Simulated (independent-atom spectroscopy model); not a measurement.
Calculated: specular X-ray reflectivity by Parratt recursion with Névot-Croce roughness and Henke factors; no beam divergence or background; θ is the grazing angle of incidence, not 2θ. Photon energy 8047.8 eV (λ = 1.5406 Å).

Problem. A film of Si₃N₄ lies on GaN (density 6.15 g/cm³, roughness 0.32 nm). What thickness, density and surface roughness give this curve?

| θ (°) | log₁₀ R |
| --- | --- |
| 0.09 | -0.01 |
| 0.13 | -0.01 |
| 0.17 | -0.01 |
| 0.21 | -0.02 |
| 0.25 | -0.05 |
| 0.29 | -0.23 |
| 0.33 | -0.14 |
| 0.37 | -1.73 |
| 0.41 | -1.36 |
| 0.45 | -1.44 |
| 0.49 | -2.13 |
| 0.53 | -3.23 |
| 0.57 | -2.18 |
| 0.61 | -2.17 |
| 0.65 | -2.69 |
| 0.69 | -4.75 |
| 0.73 | -2.85 |
| 0.77 | -2.66 |
| 0.81 | -2.98 |
| 0.85 | -4.29 |
| 0.89 | -3.57 |
| 0.93 | -3.12 |
| 0.97 | -3.23 |
| 1.01 | -3.91 |
| 1.05 | -4.60 |
| 1.09 | -3.62 |
| 1.13 | -3.51 |
| 1.17 | -3.86 |
| 1.21 | -5.26 |
| 1.25 | -4.23 |
| 1.29 | -3.85 |
| 1.33 | -3.97 |
| 1.37 | -4.63 |
| 1.41 | -5.09 |
| 1.45 | -4.28 |
| 1.49 | -4.17 |
| 1.53 | -4.50 |
| 1.57 | -5.50 |
| 1.61 | -4.84 |
| 1.65 | -4.47 |
| 1.69 | -4.57 |
| 1.73 | -5.12 |
| 1.77 | -5.52 |
| 1.81 | -4.88 |
| 1.85 | -4.75 |
| 1.89 | -5.02 |
| 1.93 | -5.69 |
| 1.97 | -5.38 |
| 2.01 | -5.04 |
| 2.05 | -5.10 |
| 2.09 | -5.52 |
| 2.13 | -5.85 |
| 2.17 | -5.42 |
| 2.21 | -5.29 |
| 2.25 | -5.49 |
| 2.29 | -5.93 |
| 2.33 | -5.84 |
| 2.37 | -5.57 |
| 2.41 | -5.59 |
| 2.45 | -5.89 |

Solution. The curve was made with thickness 24.1 nm, density 2.85 g/cm³ and roughness 0.58 nm. In a fit the fringe spacing fixes the thickness, the fringe contrast the density (the film is lighter than the substrate, whose critical angle can dominate), and the decay at high angle the roughness. Three successive clear minima on this grid, from 1.93° to 2.29°, give λ/(2Δsin θ) ≈ 25 nm without a refraction correction.
